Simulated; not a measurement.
ZrO2:
```
CELL_PARAMETERS angstrom
      5.25661     0.00000     0.00000
      0.00000     5.05004     0.00000
      0.00000     0.00000     5.07030
ATOMIC_POSITIONS crystal
  Zr 0.03135 0.26722 0.24732
  Zr 0.96865 0.73278 0.74732
  Zr 0.53135 0.73278 0.24732
  Zr 0.46865 0.26722 0.74732
  O  0.36716 0.07004 0.10867
  O  0.63284 0.92996 0.60867
  O  0.86716 0.92996 0.10867
  O  0.13284 0.07004 0.60867
  O  0.23205 0.53819 0.00001
  O  0.76795 0.46181 0.50001
  O  0.73205 0.46181 0.00001
  O  0.26795 0.53819 0.50001
```

Cartesian axes are those of the cell as given.

### Question
Give the proper piezoelectric stress tensor with relaxed ions from PBEsol (plane waves, PAW).

### Answer
In C/m², rows x, y, z, Voigt columns; mesh uncertainty up to 0.00.
```
 0.00   0.00   0.00   0.00   0.26   0.00
 0.00   0.00   0.00  -0.77   0.00   0.00
 1.55   1.79   1.56   0.00   0.00   0.00
```

The elastic tensor of the same run (GPa):

```
 369   147   113   0.0   0.0   0.0
 147   376   126   0.0   0.0   0.0
 113   126   364   0.0   0.0   0.0
 0.0   0.0   0.0  82.3   0.0   0.0
 0.0   0.0   0.0   0.0  85.5   0.0
 0.0   0.0   0.0   0.0   0.0   122
```

### Question
Convert to strain constants d = e·S.

### Answer
In pC/N:
```
 0.0   0.0   0.0   0.0   3.0   0.0
 0.0   0.0   0.0  -9.3   0.0   0.0
 2.2   3.1   2.5   0.0   0.0   0.0
```

Space group Pca2_1. The PBEsol relaxation kept the symmetry of its start. The run is not spin-polarised. Signs of piezoelectric constants follow the polarity of the cell as given.

Potentials: the later of the program's two PAW sets.
